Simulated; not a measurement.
RuC (CsCl type, Pm-3m), PBEsol (plane waves, PAW), all energies at zero smearing, with the estimated change up to a 700 eV cutoff added, with one set of potentials and settings (totals compare only within such a set). Cell of 2 atoms (1 Ru, 1 C): -6061.114 eV.

| element | reference phase | E (eV/atom) |
|---|---|---|
| Ru | P6_3/mmc, 2 atoms in the cell | -5816.5470 |
| C | P6_3/mmc, 4 atoms in the cell | -246.6953 |

Formation energy per atom, worked out: (-6061.114 − 1×(-5816.5470) − 1×(-246.6953))/2 = 1.064 eV/atom (103 kJ per mol of atoms), at 0 K, without zero-point energy or fitted corrections.

A made-up cell: these elements were put on the sites of a structure type; neither database checked (COD, Materials Project) lists it. Whether it is the stable phase at ambient conditions was not checked. Symmetry was held in the PBEsol relaxation. At this level the phase is dynamically unstable (imaginary phonons). The run is not spin-polarised. The references are the lowest solids computed at this level, not always the standard phases.

Potentials: the earlier of the program's two PAW sets. The files were generated under PBE; for other functionals the program regenerates the frozen cores, and for LDA and PBEsol the local potential too.
